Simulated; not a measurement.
ZnPd (L1₀ or tetragonal B2, P4/mmm), plane-wave PAW PBE, all energies at zero smearing, with the estimated change up to a 700 eV cutoff added, with one set of potentials and settings (totals compare only within such a set). Cell of 2 atoms (1 Zn, 1 Pd): -10293.012 eV.

| element | reference phase | E (eV/atom) |
|---|---|---|
| Zn | C2/m, 3 atoms in the cell | -3319.0295 |
| Pd | Fm-3m, 1 atoms in the cell | -6972.8544 |

Formation energy per atom, worked out: (-10293.012 − 1×(-3319.0295) − 1×(-6972.8544))/2 = -0.564 eV/atom (-54 kJ per mol of atoms), at 0 K, without zero-point energy or fitted corrections.

The workflow started from an entry of the Crystallography Open Database (COD). Its standing as an ambient phase is unchecked. The cell was relaxed with PBE under the symmetry of its start; whether a distortion lowers the energy is not shown. The run is not spin-polarised. The references are the lowest solids computed at this level, not always the standard phases.

Potentials: the later of the program's two PAW sets.
